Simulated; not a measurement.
## Gd and La sharing the Gd sites of GdMg2

Computed with a plane-wave PAW code (scalar-relativistic, PAW set soft_2): PBE, collinear spin where a start has a moment, 420 eV cutoff, k-mesh 4×4×4.

End member GdMg2, relaxed:

```cif
data_structure
_symmetry_space_group_name_H-M 'Fd-3m:1'
_symmetry_Int_Tables_number 227
_cell_length_a 8.6035
_cell_length_b 8.6035
_cell_length_c 8.6035
_cell_angle_alpha 90.000
_cell_angle_beta 90.000
_cell_angle_gamma 90.000
_cell_volume 636.83
loop_
_atom_site_label
_atom_site_type_symbol
_atom_site_symmetry_multiplicity
_atom_site_Wyckoff_symbol
_atom_site_fract_x
_atom_site_fract_y
_atom_site_fract_z
_atom_site_occupancy
Gd1 Gd 8 b 0.75000 0.75000 0.75000 1
Mg1 Mg 16 c 0.62500 0.12500 0.62500 1
```

The end members, relaxed in this structure: Gd: 26.53 Å³ an atom; La: 28.23 Å³ an atom. The 4 Gd sites of a small cell are then shared in one or more ways, and cell and atoms relax.

| sites taken | mixing energy (meV a mixed site) | volume (Å³ an atom) | volume over the mean of the ends (%) | moment (μB) |
| --- | --- | --- | --- | --- |
| 2 Gd, 2 La | -1.1 | 27.41 | 0.1 | 15.5 |
| 1 Gd, 3 La | -0.2 | 27.86 | 0.2 | 7.9 |
| 3 Gd, 1 La | -3.6 | 26.96 | 0.0 | 22.7 |

Mixing costs or gains less than 20 meV a site, which is within the noise of k mesh and relaxation, so the sign isn't settled. Ideal mixing entropy is worth up to 18 meV a site at 300 K and 60 meV at 1000 K, so the crystal should mix when hot.

One relaxed mixed cell (La3GdMg8):

```
mixed
1.0
    -0.0027   -4.3734    4.3747
    -0.0014    4.3770    4.3782
    -8.7288   -0.0013    0.0041
La Gd Mg
3 1 8
Direct
  0.9995 0.4987 0.2492
  0.4987 0.9986 0.7493
  0.9982 0.9991 0.5008
  0.4963 0.4979 0.9993
  0.9972 0.2496 0.8763
  0.4993 0.7471 0.3727
  0.9997 0.7468 0.8766
  0.4978 0.2511 0.3720
  0.2507 0.4991 0.6270
  0.7475 0.9988 0.1230
  0.7465 0.4982 0.6271
  0.2498 0.9995 0.1226
```

Caveats: Gd without a U keeps its half-filled shell, but its 4f levels lie too near the Fermi level; open f or d shells may hold a state above the lowest; a small cell repeats its arrangement periodically, so this isn't a truly random crystal; the end members kept the symmetry of the structure while the mixed cells were free to distort, which can lower these; an end member made by putting another element on the site need not exist, and other phases weren't compared.

Wall time of the runs, where recorded: PBE single point (2 runs, 12 atoms), 6.8 to 36 s each; PBE cell relaxation (5 runs, 6 to 12 atoms), 4.5 s to 4.5 min each. They ran on 8 threads of Arm Neoverse V1. Launch command: `dft run input.yaml --threads 8 --pin off --max-ram 14336MiB --backend cpu --events-out ev --progress --plain --runs-dir out`. The times give a sense of scale, and aren't a controlled comparison. The hosts were shared, and the program was a development build.
